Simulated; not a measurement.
Starting cell, ScAg (CsCl type):

```
ScAg
1.0
    3.33906     0.00000     0.00000
    0.00000     3.33906     0.00000
    0.00000     0.00000     3.33906
Sc Ag
1 1
Direct
  0.50000   0.50000   0.50000
  0.00000   0.00000   0.00000
```

The atoms are displaced by Q × the pattern below (from a DFPT mode at Γ, largest move 1; Q in Å), at fixed cell. It is one choice among 3 degenerate patterns.

```
atom      x      y       z
----  -----  -----  ------
Sc1   0.000  0.000   1.000
Ag2   0.000  0.000  -0.417
```

Method: LDA (plane waves to 420 eV, PAW, scalar-relativistic). k mesh 14×14×14 (Γ-centred), Fermi-Dirac smearing 0.05 eV. Energies are smeared free energies. With partly filled bands, energies and forces of such displacements shift with the k mesh and the smearing. ScAg is run without spin polarisation. ScAg was relaxed with its symmetry unable to fall. The zero of ΔE is the undisplaced structure. The last digit holds for this mesh only.

```json
[
 {"Q (Å)": "-0.2800", "ΔE (meV/cell)": "273.2"},
 {"Q (Å)": "-0.2333", "ΔE (meV/cell)": "withheld"},
 {"Q (Å)": "-0.1867", "ΔE (meV/cell)": "120.4"},
 {"Q (Å)": "-0.1400", "ΔE (meV/cell)": "67.7"},
 {"Q (Å)": "-0.0933", "ΔE (meV/cell)": "30.1"},
 {"Q (Å)": "-0.0467", "ΔE (meV/cell)": "7.5"},
 {"Q (Å)": "0.0000", "ΔE (meV/cell)": "0.0"},
 {"Q (Å)": "0.0467", "ΔE (meV/cell)": "7.5"},
 {"Q (Å)": "0.0933", "ΔE (meV/cell)": "30.1"},
 {"Q (Å)": "0.1400", "ΔE (meV/cell)": "67.7"},
 {"Q (Å)": "0.1867", "ΔE (meV/cell)": "120.4"},
 {"Q (Å)": "0.2333", "ΔE (meV/cell)": "withheld"},
 {"Q (Å)": "0.2800", "ΔE (meV/cell)": "273.2"}
]
```

Problem. Fit an even polynomial form (powers 2, 4) to the given rows and predict ΔE at Q = 0.2333.

Solution. Least squares on the 11 given rows: ΔE = (3437)·Q² + (607.9)·Q⁴, in meV/cell with Q in Å; root-mean-square residual 0.09 meV/cell. At 0.2333 the fit gives 188.9 meV/cell; the calculation gives 188.8 meV/cell, so the interpolation is off by 0.1 (+0.1 %). The quadratic term alone would give 187.1 meV/cell.

(A displaced cell: forces are minus the slopes of the energy, force constants its curvatures, and phonons follow from these.)
